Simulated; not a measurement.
KNbO3 in space group R3m (No. 160; K on 3a, Nb on 3a, O on 9b) under volume change, the unnamed program at the PBEsol level (PAW), shape and atoms relaxed at each volume.

```json
[
 {"V (Å³/atom)": "11.687", "E − E(relaxed) (meV/atom)": "58.2", "P (GPa)": "18.50"},
 {"V (Å³/atom)": "12.072", "E − E(relaxed) (meV/atom)": "23.4", "P (GPa)": "10.72"},
 {"V (Å³/atom)": "12.458", "E − E(relaxed) (meV/atom)": "5.2", "P (GPa)": "4.61"},
 {"V (Å³/atom)": "12.843", "E − E(relaxed) (meV/atom)": "0.0", "P (GPa)": "0.00"},
 {"V (Å³/atom)": "13.228", "E − E(relaxed) (meV/atom)": "4.3", "P (GPa)": "-3.39"},
 {"V (Å³/atom)": "13.613", "E − E(relaxed) (meV/atom)": "15.6", "P (GPa)": "-5.87"},
 {"V (Å³/atom)": "13.999", "E − E(relaxed) (meV/atom)": "32.0", "P (GPa)": "-7.67"}
]
```

Q: What does a third-order Birch–Murnaghan fit give for V₀, B₀ and B′?

A: V₀ = 12.85 Å³/atom, B₀ = 132 GPa, B′ = 8.7.

This is a known low-temperature phase of the composition, computed here at zero pressure and temperature. Symmetry was held in the PBEsol relaxation; of distortions, only those at the zone centre were tested. The run is not spin-polarised.

Potentials: the later of the program's two PAW sets.
